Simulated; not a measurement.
An input and the part of its output that reports the observables at the nuclei.

The cell is a COD entry, relaxed with PBE at fixed cell and then changed (all 2 Br of one site replaced by Cl, ions relaxed).

```yaml
crystal:
  lattice:
    - [5.826, 0.0, 0.0]
    - [0.0, 5.826, 0.0]
    - [0.0, 0.0, 4.136]
  atoms:
    - { symbol: H, position: [0.0, 0.1471923328, 0.1439508508] }
    - { symbol: H, position: [0.3528076672, 0.5, 0.1439508508] }
    - { symbol: H, position: [0.0, 0.8528076672, 0.1439508508] }
    - { symbol: H, position: [0.6471923328, 0.5, 0.1439508508] }
    - { symbol: H, position: [0.5, 0.3528076672, 0.8560491492] }
    - { symbol: H, position: [0.8528076672, 0.0, 0.8560491492] }
    - { symbol: H, position: [0.5, 0.6471923328, 0.8560491492] }
    - { symbol: H, position: [0.1471923328, 0.0, 0.8560491492] }
    - { symbol: Cl, position: [0.0, 0.5, 0.425084345] }
    - { symbol: Cl, position: [0.5, 0.0, 0.574915655] }
    - { symbol: "N", position: [0.0, 0.0, 0.0] }
    - { symbol: "N", position: [0.5, 0.5, 0.0] }
kpoints:
  mp_grid: { grid: [5, 5, 7] }
scf:
  occupations: { method: fermi_dirac, width: 0.02 }
hamiltonian:
  xc: pbe
  pseudopotentials: { kind: paw }
output:
  forces: true
  stress: true
  populations: true
  efg:
    quadrupole_moments_barn: { H: 0.00285783, Cl: -0.08112, "N": 0.02044 }
    contact_densities: true
  write_density: true
  write_potential: true
  elf: true
  volumetric_format: npy
relax:
  f_tol: 0.02
  max_steps: 60
```

```sh
dft run input.yaml --threads 1 --pin off --max-ram 2560MiB --backend cpu --events-out ev --progress --plain --runs-dir out
```

The run relaxes the ions first, and the block belongs to the relaxed positions.

Of the output, the block on the nuclei alone is shown; the set-up, the SCF iterations, energies, forces and stress are cut. One atom of each set with nearly equal values is shown.

```
--- PAW observables at the nuclei: V_zz in 10²¹ V/m², potentials from the cell's mean, atoms counted from 1 ---
  atom   1  H  V_zz =    +2.632158   η = 0.0067   by run symmetry: allowed   C_q = +0.1819 MHz
            electrostatic potential = -32.424774 V   contact ρ = 2.924447 e/Å³
  atom   9  Cl V_zz =    -3.472611   η = 0.0000   by run symmetry: allowed   C_q = +6.8114 MHz
            electrostatic potential = -1770.722166 V   contact ρ = 24094.271428 e/Å³
  atom  11  N  V_zz =    -0.087907   η = 0.0000   by run symmetry: allowed   C_q = -0.0434 MHz
            electrostatic potential = -504.474666 V   contact ρ = 1411.016068 e/Å³
```

The relaxation (5 steps) took 36 s of wall time (18 s of CPU time) and 0.54 GiB at its peak, on 1 thread of Intel Xeon Platinum 8488C (Sapphire Rapids) (x86_64; 16 cores open to the job, memory cap 2.5 GiB, no GPU), a shared host with a load of 0.3 a core.

The lattice is static: at room temperature ammonium may turn and average the couplings of its hydrogen.
